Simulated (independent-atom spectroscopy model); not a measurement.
# Simulated characterisation of MgCd₃

Density 7.073 g/cm³ (from a cell in the Crystallography Open Database); formula mass 362 g/mol; mass fractions Mg 6.7 %, Cd 93.3 %.

**Neutron scattering length density.** Computed from tabulated neutron scattering lengths and cross sections; absorption goes as the wavelength, and magnetic scattering is left out. The compound holds a resonant absorber, so the scattering length and the 1/v rule are uncertain.

Wavelength 1.798 Å.

```
Scattering length density                                : 2.34 × 10⁻⁶ Å⁻²
Absorption coefficient                                   : 89.1 cm⁻¹
Incoherent coefficient                                   : 0.123 cm⁻¹
N × coherent cross section (no crystal structure)        : 0.150 cm⁻¹
1/e length, absorption and incoherent                    : 0.112 mm
X-ray scattering length density at Cu Kα (rₑNΣf₁, Henke) : 52.0 × 10⁻⁶ Å⁻²
```

**Ion backscattering.** Simulated ion backscattering from a thin film (Rutherford cross sections with L'Ecuyer screening, mean atomic weights, no energy loss or resonances); ideal resolution, and atoms about as light as the ion give no peak.

Conditions: 2 MeV ⁷Li ions, scattering angle 170°.

| energy (keV) | assignment | relative intensity | kinematic factor | cross section (b/sr) |
| --- | --- | --- | --- | --- |
| 615 | Mg | 1.8 | 0.3074 | 0.358 |
| 1561 | Cd | 100.0 | 0.7803 | 6.68 |
